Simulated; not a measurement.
MgSe (rock salt), relaxed with PBEsol (plane waves, PAW): a = 5.449 Å, b = 5.449 Å, c = 5.449 Å, α = 90.00°, β = 90.00°, γ = 90.00°.

| Item | Value |
|---|---|
| gap (eV) | 1.78 |
| ΔH_f (eV/atom) | -1.26 |
| B₀ by P(V) fit (GPa) | 64.7 |
| electron conductivity mass (mₑ) | 0.28 |

Problem. The same phase is relaxed and computed with PBE in the same code. What are the cell and these values now?

Solution. a = 5.5084 Å, b = 5.5084 Å, c = 5.5084 Å, α = 90.00°, β = 90.00°, γ = 90.00°.

- gap (eV) = 1.77
- ΔH_f (eV/atom) = -1.24
- B₀ by P(V) fit (GPa) = 60.6
- electron conductivity mass (mₑ) = 0.28

All cells were relaxed under the symmetry of their starts (and spin orders); stability against distortions was not tested throughout. Spin–orbit coupling is left out wherever it is not named.

Potentials: the later of the program's two PAW sets.

The program is a plane-wave DFT code.

Formation energies count from the lowest solids of the elements computed at the same level, not from gases.
